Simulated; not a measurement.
Input file for the program:

Input:
```yaml
crystal:
  lattice:
    - [0.0, 3.3323188834, 3.3323188834]
    - [3.3323188834, 0.0, 3.3323188834]
    - [3.3323188834, 3.3323188834, 0.0]
  atoms:
    - { symbol: Se, position: [0.25, 0.25, 0.25] }
    - { symbol: Sn, position: [0.0, 0.0, 0.0] }
kpoints:
  mp_grid: { grid: [8, 8, 8] }
  band_path:
    path:
      - [[0.0, 0.0, 0.0], [0.5, 0.0, 0.5], [0.625, 0.25, 0.625]]  # Γ-X-U
      - [[0.375, 0.375, 0.75], [0.0, 0.0, 0.0], [0.5, 0.5, 0.5], [0.5, 0.25, 0.75], [0.5, 0.0, 0.5]]  # K-Γ-L-W-X
    npoints: 12
basis: { xc_grid: 2 }
hamiltonian:
  xc: pbesol
  pseudopotentials: { paw: { folder: ./paw }, kind: paw_fr }
magnetization: { noncollinear: true, spin_orbit: true }
scf:
  n_extra_bands: 12
  convergence: { dr2_threshold: 0.0000000001 }
  occupations: { method: gaussian, width: 0.05 }
output: { eigenvalues: true }
```

Output (shortened):

```
Pseudopotential: Se, paw, valence charge 16
Pseudopotential: Sn, paw, valence charge 14
Functional definition: PBEsol
non-collinear run that drives no moment, with spin-orbit …
Crystal: 2 atoms, lattice volume = 74.006 Å³
Basis set: ecut = 420 eV, 1459 PW (Γ), exchange–correlation on 64×64×64 points (8 copies of the dense FFT grid, shifted against one another)
Bands: 42, of which v1, the nominal top of the filled ones, is band 30 counted from 1 (29 counted from 0)
Symmetry: 24 space group operations + 24 with time reversal
k-points: 29 of 512 (time reversal used)
Projection manifold: j_resolved (fully-relativistic pseudo-atomic orbitals)
SCF iter   1: F=—  HF=-11376.690563 eV  |F-HF|=—  |Δ(HF+E_count)|=         —  Δρ=2.24e-2  dr2=4.51e-1  dr2_m=0.00e0 (ungated)  ethr=3.10e-3  |M|=0.00e0 ∫|m|=0.00e0 μB  |m|>n=0.0e0 m-floor=0.0e0 τ_xc=0.0e0  β_m=0.30  ⟨swp⟩=9.2  Hψ=6366  notcnv=0  defer=20
preconditioner: auto → Kerker (q_TF=auto, 2.347 Å⁻¹)
spin=Noncollinear: Kerker preconditioning applied to the charge; magnetization (m_x, m_y, m_z) channels mix plain (no charge-response kernel on spin).
SCF iter   2: F=—  HF=-11376.607107 eV  |F-HF|=—  |Δ(HF+E_count)|=   8.35e-2  Δρ=1.64e-2  dr2=2.33e-1  dr2_m=0.00e0 (ungated)  ethr=1.50e-3  |M|=0.00e0 ∫|m|=0.00e0 μB  |m|>n=0.0e0 m-floor=0.0e0 τ_xc=0.0e0  β_m=0.63  ⟨swp⟩=2.0  Hψ=1643  notcnv=0  defer=141
preconditioner: auto → none
SCF iter   3: F=—  HF=-11376.531215 eV  |F-HF|=—  |Δ(HF+E_count)|=   7.59e-2  Δρ=4.43e-3  dr2=3.09e-2  dr2_m=0.00e0 (ungated)  ethr=7.76e-4  |M|=0.00e0 ∫|m|=0.00e0 μB  |m|>n=0.0e0 m-floor=0.0e0 τ_xc=0.0e0  β_m=0.59  ⟨swp⟩=3.1  Hψ=1850  notcnv=0  defer=148
SCF iter   4: F=—  HF=-11376.522079 eV  |F-HF|=—  |Δ(HF+E_count)|=   9.14e-3  Δρ=7.28e-4  dr2=7.20e-4  dr2_m=0.00e0 (ungated)  ethr=1.03e-4  |M|=0.00e0 ∫|m|=0.00e0 μB  |m|>n=0.0e0 m-floor=0.0e0 τ_xc=0.0e0  β_m=0.61  ⟨swp⟩=2.1  Hψ=1562  notcnv=0  defer=150
SCF iter   5: F=—  HF=-11376.522331 eV  |F-HF|=—  |Δ(HF+E_count)|=   2.52e-4  Δρ=2.49e-4  dr2=6.25e-5  dr2_m=0.00e0 (ungated)  ethr=2.40e-6  |M|=0.00e0 ∫|m|=0.00e0 μB  |m|>n=0.0e0 m-floor=0.0e0 τ_xc=0.0e0  β_m=0.74  ⟨swp⟩=2.0  Hψ=1935  notcnv=0  defer=150
SCF iter   6: F=—  HF=-11376.522400 eV  |F-HF|=—  |Δ(HF+E_count)|=   6.89e-5  Δρ=6.37e-5  dr2=3.65e-6  dr2_m=0.00e0 (ungated)  ethr=2.08e-7  |M|=0.00e0 ∫|m|=0.00e0 μB  |m|>n=0.0e0 m-floor=0.0e0 τ_xc=0.0e0  β_m=0.65  ⟨swp⟩=2.0  Hψ=1941  notcnv=0  defer=150
SCF iter   7: F=—  HF=-11376.522398 eV  |F-HF|=—  |Δ(HF+E_count)|=   1.59e-6  Δρ=1.60e-5  dr2=1.79e-7  dr2_m=0.00e0 (ungated)  ethr=1.22e-8  |M|=0.00e0 ∫|m|=0.00e0 μB  |m|>n=0.0e0 m-floor=0.0e0 τ_xc=0.0e0  β_m=0.81  ⟨swp⟩=2.0  Hψ=1941  notcnv=0  defer=150
SCF iter   8: F=—  HF=-11376.522417 eV  |F-HF|=—  |Δ(HF+E_count)|=   1.81e-5  Δρ=1.23e-6  dr2=1.31e-9  dr2_m=0.00e0 (ungated)  ethr=5.96e-10  |M|=0.00e0 ∫|m|=0.00e0 μB  |m|>n=0.0e0 m-floor=0.0e0 τ_xc=0.0e0  β_m=0.86  ⟨swp⟩=2.0  Hψ=2081  notcnv=0  defer=150
SCF iter   9: F=-11376.522417 eV  HF=-11376.522417 eV  |F-HF|=1.09e-11  |Δ(HF+E_count)|=   1.37e-9  Δρ=1.33e-7  dr2=1.43e-11  dr2_m=0.00e0 (ungated)  ethr=1.00e-12  |M|=0.00e0 ∫|m|=0.00e0 μB  |m|>n=0.0e0 m-floor=0.0e0 τ_xc=0.0e0  ⟨swp⟩=10.7  Hψ=5387  notcnv=0
SCF 1 converged in 9 iterations: F = -11376.522417 eV  dr2 = 1.43e-11
NSCF: frozen V_eff on 74 k-points
SCF converged after 9 iterations
Magnetization: |M| = 0.0000 μB,  M = (+0.0000, +0.0000, +0.0000) μB
Absolute magnetization: 0.0000 μB (∫|m|)
  site 0: m = (+0.0000, +0.0000, +0.0000) μB, |m| = 0.0000 μB  (R = 1.19 Å)
  site 1: m = (+0.0000, +0.0000, +0.0000) μB, |m| = 0.0000 μB  (R = 1.19 Å)
Free energy (F): -11376.522417 eV
Harris-Foulkes:  -11376.522417 eV  (|F-HF|=1.09e-11)
Internal energy: -11376.522026 eV  (E = F + TS)
E sigma→0 (E₀):  -11376.522221 eV
Entropy (-TS):   -0.000390 eV (-0.195 meV/atom)
Fermi energy:    5.518592 eV
--- Per-component energies (eV) ---
  E_band       = -582.832097
  E_kinetic    = 276.091684
  E_local      = -4487.180194  (includes V_loc(G=0)·N_el)
  E_nonlocal   = -204.497419
  E_hartree    = 2256.522641
  E_xc         = -208.266422
  E_vxc        = -169.098947  (∫ρ·V_xc dr)
  E_paw        = -6383.602452  (= ΣΔE_a)
  E_vpaw       = -511.192325  (= ΣTr[D̂ρ^β])
  E_aug_tail   = -0.000065  (compensation charges beyond the density's cutoff)
  E_ewald      = -2626.889770
  E_core_change = 1.299970  (= ΣΔE_core)
  E_smearing   = -0.000390  (= −TS)
  E_closure    = 0.000000  (closes the sum)
  Σ components = -11376.522417   (vs F -11376.522417, Δ=0.00e0)
  [band-id]    e_kinetic+e_local+e_nonlocal+2·e_hartree+e_vxc+e_vpaw+e_augmentation_tail = -582.831983   (vs E_band -582.832097, Δ=1.14e-4)
--- Band table (eV; the first three rows and the last of 29) ---
  k-point 0: bands = ["-42.6903", "-42.6903", "-42.6903", "-42.6903", "-41.7964", "-41.7964", "-41.7955", "-41.7955", "-41.7955", "-41.7955", "-16.7316", "-16.7316", "-16.7316", "-16.7316", "-15.6985", "-15.6985", "-15.6877", "-15.6877", "-15.6877", …
  k-point 1: bands = ["-42.6903", "-42.6903", "-42.6903", "-42.6903", "-41.7964", "-41.7964", "-41.7955", "-41.7955", "-41.7955", "-41.7955", "-16.7317", "-16.7315", "-16.7315", "-16.7313", "-15.6983", "-15.6983", "-15.6881", "-15.6881", "-15.6875", …
  k-point 2: bands = ["-42.6903", "-42.6903", "-42.6903", "-42.6903", "-41.7964", "-41.7964", "-41.7955", "-41.7955", "-41.7955", "-41.7955", "-16.7316", "-16.7312", "-16.7312", "-16.7309", "-15.6979", "-15.6979", "-15.6890", "-15.6890", "-15.6863", …
  k-point 28: bands = ["-42.6903", "-42.6903", "-42.6903", "-42.6903", "-41.7964", "-41.7964", "-41.7955", "-41.7955", "-41.7955", "-41.7955", "-16.7346", "-16.7311", "-16.7289", "-16.7279", "-15.7028", "-15.6925", "-15.6901", "-15.6865", "-15.6850", …
```

Cost: roughly 60 core-seconds on shared cores.

Space group F-43m (zinc blende). The start of the workflow was typed in or built on a structure type; neither database checked (COD, Materials Project) lists it. It is not the phase usual at ambient conditions (space group No. 62). Symmetry was held in the PBEsol relaxation. At this level the phase is mechanically unstable.

Potentials: the earlier of the program's two PAW sets. The files were generated under PBE; for other functionals the program regenerates the frozen cores, and for LDA and PBEsol the local potential too.

The program is a plane-wave DFT code.
